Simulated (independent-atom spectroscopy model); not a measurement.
**X-ray reflectivity of Ni / Si**

Calculated: specular X-ray reflectivity by Parratt recursion with Névot-Croce roughness and Henke factors; no beam divergence or background; θ is the grazing angle of incidence, not 2θ. Photon energy 6930.3 eV; layers from the top.

```
layer  density (g/cm³)  thickness (nm)  roughness of its top (nm)
   Ni             8.86             3.4                       0.25
   Si             2.33       substrate                       0.96
```

(θ (°), log₁₀ R): (0.100, -0.01), (0.150, -0.01), (0.200, -0.02), (0.250, -0.04), (0.300, -0.27), (0.350, -0.43), (0.400, -0.58), (0.450, -0.71), (0.500, -0.84), (0.550, -0.97), (0.600, -1.09), (0.650, -1.22), (0.700, -1.34), (0.750, -1.47), (0.800, -1.60), (0.850, -1.73), (0.900, -1.87), (0.950, -2.00), (1.000, -2.14), (1.050, -2.29), (1.100, -2.43), (1.150, -2.58), (1.200, -2.72), (1.250, -2.86), (1.300, -3.00), (1.350, -3.12), (1.400, -3.23), (1.450, -3.32), (1.500, -3.40), (1.550, -3.46), (1.600, -3.51), (1.650, -3.55), (1.700, -3.59), (1.750, -3.62), (1.800, -3.66), (1.850, -3.69), (1.900, -3.73), (1.950, -3.77), (2.000, -3.82), (2.050, -3.86)

The reflectivity stays below one half from 0.35° on. Away from its ends the grid shows no minima deeper than 0.02 in log₁₀ R, and log₁₀ R is -3.9 at 2.05°.
